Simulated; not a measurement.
Starting cell, Cu$_{3}$N (ReO3 type, space group Pm-3m):

```
Cu3N
1.0
    3.82697     0.00000     0.00000
    0.00000     3.82697     0.00000
    0.00000     0.00000     3.82697
N Cu
1 3
Cartesian
  0.00000   0.00000   0.00000
  1.91348   0.00000   0.00000
  0.00000   0.00000   1.91348
  0.00000   1.91348   0.00000
```

In this cell atom 4 (Cu, nearest neighbour N at 1.913 Å; its periodic images, 3.8 Å or more away, move with it) is moved by u·(0.707, 0.707, 0.000) + v·(0.000, 0.000, 1.000); the rest is frozen.

The numbers are results of PBE (plane waves to 420 eV, PAW, scalar-relativistic), not measurements. k mesh 7×7×7 (Γ-centred), Fermi-Dirac smearing 0.05 eV. Fu and Fv are the components of the force on the atom. Cu3N is run without spin polarisation. Cu3N was relaxed with its symmetry unable to fall.

```csv
Fv (eV/Å),u = -0.290,u = -0.145,u = 0.000,u = 0.145,u = 0.290
v = -0.290,[?],[?],0.70,[?],[?]
v = -0.145,0.19,0.27,0.29,0.27,0.19
v = 0.000,0.00,0.00,0.00,0.00,0.00
v = 0.145,-0.19,-0.27,-0.29,-0.27,-0.19
v = 0.290,[?],[?],-0.70,[?],[?]
```

Problem. Fill in the missing entries.

Solution. 
- v = -0.290, u = -0.290: 0.52
- v = -0.290, u = -0.145: 0.66
- v = -0.290, u = 0.145: 0.66
- v = -0.290, u = 0.290: 0.52
- v = 0.290, u = -0.290: -0.52
- v = 0.290, u = -0.145: -0.66
- v = 0.290, u = 0.145: -0.66
- v = 0.290, u = 0.290: -0.52

(A displaced cell: forces are minus the slopes of the energy, force constants its curvatures, and phonons follow from these.)
